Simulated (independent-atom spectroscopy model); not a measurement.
**Microprobe k-ratios of HfNi**

Material: HfNi, density 12.401 g/cm³ (from a DFT-relaxed cell). Simulated microprobe data: single-scattering Monte Carlo (8000 tracks, Dirac elastic cross sections, Joy-Luo stopping), k-ratios against notional pure-element standards, absorption on the way out, no fluorescence or Coster-Kronig feeding. H to Be give no line.

Input settings:

```yaml
task: "epma"
elements: ["Hf", "Ni"]
counts: [1, 1]
density: 12.401   # g/cm^3
beam_energy: 20.0   # keV
take_off_angle: 40   # deg
```

Beam 20 keV at normal incidence, take-off angle 40°.

| line | mass share (%) | k-ratio | k / mass fraction | escaping fraction | mean depth (nm) |
| --- | --- | --- | --- | --- | --- |
| Hf Lα | 75.3 | 0.702 | 0.93 | 0.96 | 170 |
| Ni Kα | 24.7 | 0.282 | 1.14 | 0.95 | 180 |

Run: 0.57 s of CPU time on 1 thread of Intel(R) Xeon(R) Processor @ 2.60GHz (shared host), peak memory 0.87 GiB. The time includes the standards where they had not yet been cached.
